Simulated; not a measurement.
Relaxed-ion elastic tensor of K$_{2}$Te (anti-fluorite, Fm-3m) in GPa (Voigt order), the unnamed program at the PBEsol level (PAW); density 2.58 g/cm³, 44.16 Å³ per atom.

```csv
,1,2,3,4,5,6
1,24.1,9.3,9.3,0.0,0.0,0.0
2,9.3,24.1,9.3,0.0,0.0,0.0
3,9.3,9.3,24.1,0.0,0.0,0.0
4,0.0,0.0,0.0,6.7,0.0,0.0
5,0.0,0.0,0.0,0.0,6.7,0.0
6,0.0,0.0,0.0,0.0,0.0,6.7
```

### Question
Is the crystal mechanically stable?

### Answer
Yes: the smallest eigenvalue of C is 6.7 GPa.

### Question
Work out the Voigt, Reuss and Hill averages.

### Answer
K_V = 14.3, K_R = 14.3, K_H = 14.3; G_V = 7.0, G_R = 7.0, G_H = 7.0 GPa.

### Question
Give Young's modulus, Poisson's ratio, Pugh's ratio and the universal anisotropy index.

### Answer
E = 9KG/(3K + G) = 18.0 GPa; ν = 0.29; K/G = 2.04 (ductile by the Pugh limit of 1.75); A_U = 5G_V/G_R + K_V/K_R − 6 = 0.01.

### Question
Estimate the sound speeds and the Debye temperature.

### Answer
v_l = √((K + 4G/3)/ρ) = 3020 m/s, v_t = √(G/ρ) = 1650 m/s, mean 1840 m/s; Θ = (h/k)(3n/4πV)^(1/3) v_m = 155 K.

### Question
Give the Zener ratio and Young's modulus along [100], [110] and [111].

### Answer
A = 2C44/(C11 − C12) = 0.92; 1/E = S11 − 2(S11 − S12 − S44/2)Γ with Γ = 0, 1/4, 1/3 gives 18.9, 17.8, 17.5 GPa.

### Question
Solve the Christoffel equation for the three sound speeds along [100], [110], [111].

### Answer
Eigenvalues of C_ijkl n_j n_l equal ρv². In km/s, slowest first: [100] 1.62, 1.62, 3.06; [110] 1.62, 1.69, 3.02; [111] 1.67, 1.67, 3.00.

The workflow started from a Materials Project entry (that database holds measured and hypothetical structures alike); the Crystallography Open Database files this formula in space group No. 225, but the cells were not matched. Whether it is the stable phase at ambient conditions was not checked. Symmetry was held in the PBEsol relaxation; its stability against distortions is not shown here. Scalar-relativistic: spin–orbit coupling is off unless named, which matters more the heavier the elements.

Potentials: the later of the program's two PAW sets.
